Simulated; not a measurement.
Input:

Input:
```yaml
crystal:
  lattice:
    - [4.7227122816, 0.0, 0.0]
    - [0.0, 4.7227122816, 0.0]
    - [0.0, 0.0, 4.7227122816]
  atoms:
    - { symbol: V, position: [0.5, 0.25, 0.0] }
    - { symbol: V, position: [0.5, 0.75, 0.0] }
    - { symbol: V, position: [0.25, 0.0, 0.5] }
    - { symbol: V, position: [0.75, 0.0, 0.5] }
    - { symbol: V, position: [0.0, 0.5, 0.25] }
    - { symbol: V, position: [0.0, 0.5, 0.75] }
    - { symbol: Ga, position: [0.5, 0.5, 0.5] }
    - { symbol: Ga, position: [0.0, 0.0, 0.0] }
kpoints:
  mp_grid: { grid: [9, 9, 9] }
basis: { xc_grid: 2 }
hamiltonian:
  xc: pbesol
  pseudopotentials: { kind: paw }
scf:
  occupations: { method: gaussian, width: 0.1 }
relax:
  f_tol: 0.002
  max_steps: 60
  cell: { stress_tol: 0.015 }
output: { eigenvalues: true }
```

Output (shortened):

```
Pseudopotential: V, paw, valence charge 13
Pseudopotential: Ga, paw, valence charge 13
Functional definition: PBEsol
Crystal: 8 atoms, lattice volume = 105.335 Å³
Basis set: ecut = 420 eV, 2103 PW (Γ), exchange–correlation on 64×64×64 points (8 copies of the dense FFT grid, shifted against one another)
Bands: 63, of which v1, the nominal top of the filled ones, is band 52 counted from 1 (51 counted from 0)
Symmetry: 48 space group operations
Space group: Pm-3n (ITA 223), of the structure as read, at distance tolerance 4.7e-5 Å
k-points: 35 of 729
SCF iter   1: F=—  HF=-24799.824801 eV  |F-HF|=—  |Δ(HF+E_count)|=         —  Δρ=9.39e-3  dr2=5.16e-2  ethr=1.77e-3  ⟨swp⟩=5.6  Hψ=7402  notcnv=0
preconditioner: auto → Kerker (q_TF=auto, 2.722 Å⁻¹)
SCF iter   2: F=—  HF=-24799.808455 eV  |F-HF|=—  |Δ(HF+E_count)|=   1.63e-2  Δρ=3.05e-3  dr2=5.42e-3  ethr=4.96e-5  ⟨swp⟩=3.0  Hψ=4557  notcnv=0  defer=131
SCF iter   3: F=—  HF=-24799.807186 eV  |F-HF|=—  |Δ(HF+E_count)|=   1.27e-3  Δρ=7.42e-4  dr2=2.48e-4  ethr=5.21e-6  ⟨swp⟩=2.8  Hψ=4076  notcnv=0  defer=131
SCF iter   4: F=—  HF=-24799.807166 eV  |F-HF|=—  |Δ(HF+E_count)|=   2.05e-5  Δρ=3.25e-4  dr2=6.78e-5  ethr=2.38e-7  ⟨swp⟩=2.7  Hψ=2953  notcnv=0  defer=131
SCF iter   5: F=—  HF=-24799.807561 eV  |F-HF|=—  |Δ(HF+E_count)|=   3.95e-4  Δρ=1.05e-4  dr2=9.12e-6  ethr=6.52e-8  ⟨swp⟩=2.0  Hψ=3057  notcnv=0  defer=131
SCF iter   6: F=—  HF=-24799.807559 eV  |F-HF|=—  |Δ(HF+E_count)|=   1.15e-6  Δρ=1.98e-5  dr2=3.65e-7  ethr=8.77e-9  ⟨swp⟩=2.0  Hψ=2620  notcnv=0  defer=131
SCF iter   7: F=-24799.807559 eV  HF=-24799.807559 eV  |F-HF|=2.26e-8  |Δ(HF+E_count)|=   6.28e-8  Δρ=6.26e-6  dr2=4.05e-8  ethr=9.62e-11  ⟨swp⟩=8.1  Hψ=8293  notcnv=0
SCF 1 converged in 7 iterations: F = -24799.807559 eV  dr2 = 4.05e-8
relax step   1: F+E_penalty+E_count = -24799.80755932 eV  Δ(F+E_penalty+E_count) = +0.000e0 eV  max|allowed force component| = 5.421e-18 eV/Å  Δτ_max = 0.0000 Å  P = -0.032 GPa  Ω = 105.335 Å³  (7 SCF iters, dr2 threshold 1.00e-7 eV, accepted)
Crystal: 8 atoms, lattice volume = 105.317 Å³
iter 1 solved again at ethr=1.17e-10 eV; its pass at ethr=3.10e-3 eV (dr2=1.22e-7 eV) is discarded
SCF iter   1: F=—  HF=-24799.807183 eV  |F-HF|=—  |Δ(HF+E_count)|=         —  Δρ=1.41e-5  dr2=1.47e-7  ethr=1.17e-10  ⟨swp⟩=2.0  Hψ=9721  notcnv=0
preconditioner: auto → Kerker (q_TF=auto, 2.723 Å⁻¹)
SCF iter   2: F=—  HF=-24799.807569 eV  |F-HF|=—  |Δ(HF+E_count)|=   3.86e-4  Δρ=6.04e-6  dr2=3.13e-8  ethr=1.17e-10  ⟨swp⟩=2.0  Hψ=3199  notcnv=0
SCF iter   3: F=—  HF=-24799.807569 eV  |F-HF|=—  |Δ(HF+E_count)|=   1.09e-8  Δρ=2.81e-6  dr2=8.84e-9  ethr=3.01e-11  ⟨swp⟩=2.0  Hψ=3088  notcnv=0
iter 4 did not close the SCF: its close was put off for the readings that it lacked (scf_convergence_deferred on its scf_iter line)
SCF iter   4: F=-24799.807569 eV  HF=-24799.807569 eV  |F-HF|=5.09e-10  |Δ(HF+E_count)|=   3.35e-9  Δρ=9.04e-7  dr2=6.49e-10  ethr=8.50e-12  ⟨swp⟩=2.0  Hψ=2879  notcnv=0
iter 5 did not close the SCF: its close was put off for the readings that it lacked (scf_convergence_deferred on its scf_iter line)
SCF iter   5: F=-24799.807569 eV  HF=-24799.807569 eV  |F-HF|=1.38e-10  |Δ(HF+E_count)|=  8.73e-11  Δρ=4.09e-7  dr2=2.05e-10  ethr=1.00e-12  ⟨swp⟩=2.0  Hψ=2597  notcnv=0
SCF iter   6: F=-24799.807569 eV  HF=-24799.807569 eV  |F-HF|=1.46e-11  |Δ(HF+E_count)|=  7.28e-12  Δρ=1.17e-7  dr2=9.12e-12  ethr=1.00e-12  ⟨swp⟩=2.0  Hψ=6004  notcnv=0
SCF 2 converged in 6 iterations: F = -24799.807569 eV  dr2 = 9.12e-12
relax step   2: F+E_penalty+E_count = -24799.80756937 eV  Δ(F+E_penalty+E_count) = -1.006e-5 eV  max|allowed force component| = 3.007e-17 eV/Å  Δτ_max = 0.0000 Å  P = +0.001 GPa  Ω = 105.317 Å³  energy of the carried Pulay correction = +8.262e-6 eV  (6 SCF …
Crystal: 8 atoms, lattice volume = 105.317 Å³
iter 1 solved again at ethr=1.56e-7 eV; its pass at ethr=3.10e-3 eV (dr2=1.62e-4 eV) is discarded
SCF iter   1: F=—  HF=-24799.807173 eV  |F-HF|=—  |Δ(HF+E_count)|=         —  Δρ=1.11e-6  dr2=3.92e-10  ethr=1.56e-7  ⟨swp⟩=3.0  Hψ=12322  notcnv=0
preconditioner: auto → Kerker (q_TF=auto, 2.723 Å⁻¹)
SCF iter   2: F=—  HF=-24799.807569 eV  |F-HF|=—  |Δ(HF+E_count)|=   3.96e-4  Δρ=5.17e-7  dr2=6.44e-11  ethr=1.00e-12  ⟨swp⟩=3.1  Hψ=5923  notcnv=0
SCF iter   3: F=—  HF=-24799.807569 eV  |F-HF|=—  |Δ(HF+E_count)|=  1.09e-11  Δρ=3.49e-7  dr2=2.98e-11  ethr=1.00e-12  ⟨swp⟩=1.0  Hψ=2205  notcnv=0
SCF iter   4: F=—  HF=-24799.807569 eV  |F-HF|=—  |Δ(HF+E_count)|=  3.64e-12  Δρ=1.99e-7  dr2=1.08e-11  ethr=1.00e-12  ⟨swp⟩=1.0  Hψ=2205  notcnv=0
iter 5 did not close the SCF: its close was put off for the readings that it lacked (scf_convergence_deferred on its scf_iter line)
SCF iter   5: F=-24799.807569 eV  HF=-24799.807569 eV  |F-HF|=3.64e-12  |Δ(HF+E_count)|=    0.00e0  Δρ=1.05e-7  dr2=3.16e-12  ethr=1.00e-12  ⟨swp⟩=1.0  Hψ=2205  notcnv=0
iter 6 did not close the SCF: its close was put off for the readings that it lacked (scf_convergence_deferred on its scf_iter line)
SCF iter   6: F=-24799.807569 eV  HF=-24799.807569 eV  |F-HF|=7.28e-12  |Δ(HF+E_count)|=  1.09e-11  Δρ=7.90e-8  dr2=1.93e-12  ethr=1.00e-12  ⟨swp⟩=1.0  Hψ=2205  notcnv=0
iter 7 did not close the SCF: its close was put off for the readings that it lacked (scf_convergence_deferred on its scf_iter line)
SCF iter   7: F=-24799.807569 eV  HF=-24799.807569 eV  |F-HF|=7.28e-12  |Δ(HF+E_count)|=  1.46e-11  Δρ=4.30e-8  dr2=5.62e-13  ethr=1.00e-12  ⟨swp⟩=1.0  Hψ=2205  notcnv=0
iter 8 did not close the SCF: its close was put off for the readings that it lacked (scf_convergence_deferred on its scf_iter line)
SCF iter   8: F=-24799.807569 eV  HF=-24799.807569 eV  |F-HF|=3.64e-12  |Δ(HF+E_count)|=  3.64e-12  Δρ=2.93e-8  dr2=2.65e-13  ethr=1.00e-12  ⟨swp⟩=1.0  Hψ=2205  notcnv=0
SCF iter   9: F=-24799.807569 eV  HF=-24799.807569 eV  |F-HF|=0.00e0  |Δ(HF+E_count)|=  3.64e-12  Δρ=1.70e-8  dr2=8.89e-14  ethr=1.00e-12  ⟨swp⟩=2.0  Hψ=5478  notcnv=0
SCF 3 converged in 9 iterations: F = -24799.807569 eV  dr2 = 8.89e-14
relax step   3: F+E_penalty+E_count = -24799.80756937 eV  Δ(F+E_penalty+E_count) = -1.455e-11 eV  max|allowed force component| = 3.527e-17 eV/Å  Δτ_max = 0.0000 Å  P = +0.001 GPa  Ω = 105.317 Å³  stress off target by 5.64e-4 GPa  SCF on the basis re-selected …
basis re-selected at this cell: Δ(F+E_penalty+E_count) = -1.455e-11 eV, ΔP =  0.000 GPa vs the last step
the relaxation is at rest under the 48 symmetry operations that the run kept from its start: a minimum is not shown …
SCF converged after 9 iterations
Stability not checked: this state was not tested for a lower state beside it, because too few of the mixer's solves of this state at the end of the SCF gave a …
Free energy (F): -24799.807569 eV
Harris-Foulkes:  -24799.807569 eV  (|F-HF|=0.00e0)
Internal energy: -24799.720936 eV  (E = F + TS)
E sigma→0 (E₀):  -24799.764253 eV
Entropy (-TS):   -0.086633 eV (-10.829 meV/atom)
Fermi energy:    16.310506 eV
--- Per-component energies (eV) ---
  E_band       = -779.488994
  E_kinetic    = 2260.839119
  E_local      = -8356.255087  (includes V_loc(G=0)·N_el)
  E_nonlocal   = 584.545507
  E_hartree    = 3921.824501
  E_xc         = -920.543585
  E_vxc        = -1113.986822  (∫ρ·V_xc dr)
  E_paw        = -10412.795636  (= ΣΔE_a)
  E_vpaw       = -1998.281858  (= ΣTr[D̂ρ^β])
  E_aug_tail   = 0.001149  (compensation charges beyond the density's cutoff)
  E_ewald      = -11879.960935
  E_core_change = 2.624030  (= ΣΔE_core)
  E_smearing   = -0.086633  (= −TS)
  E_closure    =  0.000000  (closes the sum)
  Σ components = -24799.807569   (vs F -24799.807569, Δ=0.00e0)
  [band-id]    e_kinetic+e_local+e_nonlocal+2·e_hartree+e_vxc+e_vpaw+e_augmentation_tail = -779.488989   (vs E_band -779.488994, Δ=4.77e-6)
--- Forces (eV/Å), atoms counted from 1 ---
  atom   1  V      0.00000000     0.00000000     0.00000000
  atom   2  V      0.00000000     0.00000000     0.00000000
  atom   3  V      0.00000000     0.00000000     0.00000000
  atom   4  V      0.00000000     0.00000000     0.00000000
  atom   5  V      0.00000000     0.00000000     0.00000000
  atom   6  V      0.00000000     0.00000000     0.00000000
  atom   7  Ga     0.00000000     0.00000000     0.00000000
  atom   8  Ga     0.00000000     0.00000000     0.00000000
  max |Σ_I F_I| component: 4.63e-18 eV/Å
--- Stress (GPa, compression-positive) ---
        0.000564       0.000000       0.000000
        0.000000       0.000564       0.000000
        0.000000       0.000000       0.000564
  P = ⅓ Tr σ = 0.0006 GPa (0.006 kbar)
--- Band table (eV; the first three rows and the last of 35) ---
  k-point 0: bands = ["-47.3006", "-47.2263", "-47.2263", "-47.0176", "-47.0176", "-47.0176", "-21.8931", "-21.8931", "-21.7721", "-21.3305", "-21.3305", "-21.3305", "-21.0494", "-21.0494", "-21.0494", "-21.0349", "-21.0349", "-21.0349", "-20.9629", …
  k-point 1: bands = ["-47.2969", "-47.2280", "-47.2216", "-47.0246", "-47.0176", "-47.0176", "-21.8917", "-21.8717", "-21.7588", "-21.3293", "-21.3293", "-21.3201", "-21.0663", "-21.0663", "-21.0468", "-21.0432", "-21.0161", "-21.0161", "-20.9660", …
  k-point 2: bands = ["-47.2873", "-47.2329", "-47.2071", "-47.0446", "-47.0176", "-47.0176", "-21.8875", "-21.8477", "-21.6816", "-21.3264", "-21.3264", "-21.2910", "-21.0833", "-21.0833", "-21.0670", "-21.0393", "-20.9946", "-20.9946", "-20.9734", …
  k-point 34: bands = ["-47.1609", "-47.1537", "-47.1537", "-47.1167", "-47.1167", "-47.1117", "-21.3479", "-21.3479", "-21.3418", "-21.2726", "-21.2706", "-21.1800", "-21.1800", "-21.1560", "-21.0721", "-21.0515", "-21.0515", "-21.0187", "-21.0187", …
--- Relaxed structure (2 steps of the walk, 2 accepted, 1 SCFs on fresh bases) ---
  F+E_penalty+E_count = -24799.80756937 eV   max|allowed force component| = 3.527e-17 eV/Å   (the final SCF, on the basis selected at the relaxed cell)
  cell:  # Å, volume = 105.3170 Å³
    - [4.7224370605094075, 0.0, 0.0]
    - [0.0, 4.7224370605094075, 0.0]
    - [0.0, 0.0, 4.7224370605094075]
  atoms:
    - { symbol: V, position: [0.5, 0.25, 0.0] }
    - { symbol: V, position: [0.5, 0.75, 0.0] }
    - { symbol: V, position: [0.25, 0.0, 0.5] }
    - { symbol: V, position: [0.75, 0.0, 0.5] }
    - { symbol: V, position: [0.0, 0.5, 0.25] }
    - { symbol: V, position: [0.0, 0.5, 0.75] }
    - { symbol: Ga, position: [0.5, 0.5, 0.5] }
    - { symbol: Ga, position: [0.0, 0.0, 0.0] }
```

Cost: around 60 core-seconds (rough) on shared cores.

The first step of the workflow began from a Materials Project structure, measured or hypothetical; the Crystallography Open Database copy checked does not list it. Whether it is the stable phase at ambient conditions was not checked. Symmetry was held in the PBEsol relaxation; its stability against distortions is not shown here. No spin polarisation was allowed. Spin–orbit coupling is left out wherever it is not named.

Potentials: the later of the program's two PAW sets.

The program is a plane-wave DFT code.
